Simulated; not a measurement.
Relaxed-ion elastic tensor of CdSe (rock salt, Fm-3m) in GPa (Voigt order), DFT-PBEsol with PAW potentials; density 7.13 g/cm³, 22.28 Å³ per atom.

```
 125  44.1  44.1   0.0   0.0   0.0
44.1   125  44.1   0.0   0.0   0.0
44.1  44.1   125   0.0   0.0   0.0
 0.0   0.0   0.0  26.5   0.0   0.0
 0.0   0.0   0.0   0.0  26.5   0.0
 0.0   0.0   0.0   0.0   0.0  26.5
```

Problem. Is the crystal mechanically stable?

Solution. Yes: the smallest eigenvalue of C is 26.5 GPa.

Problem. Work out the Voigt, Reuss and Hill averages.

Solution. K_V = 71.1, K_R = 71.1, K_H = 71.1; G_V = 32.1, G_R = 30.8, G_H = 31.5 GPa.

Problem. Give Young's modulus, Poisson's ratio, Pugh's ratio and the universal anisotropy index.

Solution. E = 9KG/(3K + G) = 82.2 GPa; ν = 0.31; K/G = 2.26 (ductile by the Pugh limit of 1.75); A_U = 5G_V/G_R + K_V/K_R − 6 = 0.22.

Problem. Estimate the sound speeds and the Debye temperature.

Solution. v_l = √((K + 4G/3)/ρ) = 3980 m/s, v_t = √(G/ρ) = 2100 m/s, mean 2350 m/s; Θ = (h/k)(3n/4πV)^(1/3) v_m = 248 K.

Problem. Give the Zener ratio and Young's modulus along [100], [110] and [111].

Solution. A = 2C44/(C11 − C12) = 0.65; 1/E = S11 − 2(S11 − S12 − S44/2)Γ with Γ = 0, 1/4, 1/3 gives 102, 76.6, 70.7 GPa.

Problem. Solve the Christoffel equation for the three sound speeds along [100], [110], [111].

Solution. Eigenvalues of C_ijkl n_j n_l equal ρv². In km/s, slowest first: [100] 1.93, 1.93, 4.19; [110] 1.93, 2.39, 3.95; [111] 2.24, 2.24, 3.86.

This is a known high-pressure phase of the composition, computed here at zero pressure and temperature. Symmetry was held in the PBEsol relaxation; of distortions, only those at the zone centre were tested. As this level gives no gap, shear constants depend on the k-mesh and smearing (Fermi–Dirac, 0.1 eV here).

Potentials: the later of the program's two PAW sets.
